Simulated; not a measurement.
# Is this Cd2HgTe3 stable against decomposition?

These are results of an electronic-structure code, DFT PBE, scalar-relativistic, plane waves, PAW, not measurements. All cells share a 420 eV cutoff and Γ-centred k meshes spaced at most about 0.3 Å⁻¹ (about 0.25 or finer for metals, 2π included). No spin polarisation.

The zero of energy is the elements' standard structures at the same level; no fitted shifts are applied. The references include crystalline Hg.

Temperature and zero-point effects are left out. These runs have no spin–orbit coupling, which can matter for Hg and Te. The reference form of Te is held partly by dispersion forces, which this level lacks.

The competitors are the elements and 8 reference phases of this chemical system (from databases or known types: Cd2Hg, Cd3Hg, CdHg, CdHg2, CdHg3, CdHgTe2, CdTe, HgTe), relaxed at the same level; other known phases may be missing.

The candidate was reached from: Cd and Hg ordered on rock salt sites.

```cif
data_structure
_symmetry_space_group_name_H-M 'P-3m1'
_symmetry_Int_Tables_number 164
_cell_length_a 4.3364
_cell_length_b 4.3364
_cell_length_c 10.6420
_cell_angle_alpha 90.000
_cell_angle_beta 90.000
_cell_angle_gamma 120.000
_cell_volume 173.30
loop_
_atom_site_label
_atom_site_type_symbol
_atom_site_symmetry_multiplicity
_atom_site_Wyckoff_symbol
_atom_site_fract_x
_atom_site_fract_y
_atom_site_fract_z
_atom_site_occupancy
Cd1 Cd 2 d 0.33333 0.66667 0.66669 1
Hg1 Hg 1 a 0.00000 0.00000 0.00000 1
Te1 Te 1 b 0.00000 0.00000 0.50000 1
Te2 Te 2 d 0.33333 0.66667 0.17063 1
```

**Question.** Into what would it decompose?

**Answer.** Its formation energy is -0.190 eV/atom. The lowest competing mixture at this composition is this:

| phase | space group | source | share of atoms | ΔE_f (eV/atom) |
| --- | --- | --- | --- | --- |
| CdTe | F-43m (No. 216) | COD | 0.6667 | -0.464 |
| HgTe | F-43m (No. 216) | Materials Project | 0.3333 | -0.175 |

The mixture lies at -0.368 eV/atom, and the candidate lies 178 meV/atom above it. The candidate matches no cell in the subsets of the Crystallography Open Database and the Materials Project at hand. It is metastable at best. Whether it is a true minimum wasn't tested by phonons.
